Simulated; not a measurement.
CdF2, one geometry under several settings

The cell: CdF2 in a typed cell, space group P4_2/nmc, 6 atoms, 13.71 Å³ an atom.

Lattice in Å, fractional positions:
```yaml
crystal:
  lattice:
    - [0.00000, 5.48000, 5.48000]
    - [2.74000, 0.00000, 2.74000]
    - [2.74000, 0.00000, -2.74000]
  atoms:
    - { symbol: Cd, position: [0.00000, 0.00000, 0.00000] }
    - { symbol: F, position: [0.23175, 0.26825, 0.23175] }
    - { symbol: F, position: [0.73175, 0.76825, 0.73175] }
    - { symbol: Cd, position: [0.50000, 0.00000, 0.00000] }
    - { symbol: F, position: [0.76825, 0.23175, 0.26825] }
    - { symbol: F, position: [0.26825, 0.73175, 0.76825] }
```

Calculated by all-electron full-potential LAPW: PBE, scalar-relativistic, point nuclei, basis target 0.25 meV an atom. Sampling: 2×4×4 Γ-centred k-points, fixed occupations. No spin polarisation. With so few k-points the values aren't converged over the zone. Atoms are numbered as listed.

Forces (eV/Å): Cd1 (0.000, 0.000, 0.000); F2 (0.000, 0.036, 0.000); F3 (0.000, 0.036, 0.000); Cd4 (0.000, 0.000, 0.000); F5 (0.000, -0.036, 0.000); F6 (0.000, -0.036, 0.000).

Pressure 0.42 GPa; stress xx yy zz yz xz xy (GPa, compression positive): 0.33 0.58 0.33 0.00 0.00 0.00.

(1) Switch to Dirac core shells (Cd 2p 3d 3p) and a basis target of 0.025 meV, geometry and mesh held. What moves?

Answers

(1) The pressure stays at 0.42 GPa, and the forces stay within 0.001 eV/Å.

Of two timed runs behind this (PBE single point; inputs of 6 atoms), the shorter took 20 s of wall time and the longer 83 s, on one thread (processor not recorded). Launch command: `dft run in.yaml --backend cpu --pin off --plain --threads 1 --events-out e.ndjson --runs-dir o`. The hosts were shared with other jobs. The program was a development build.
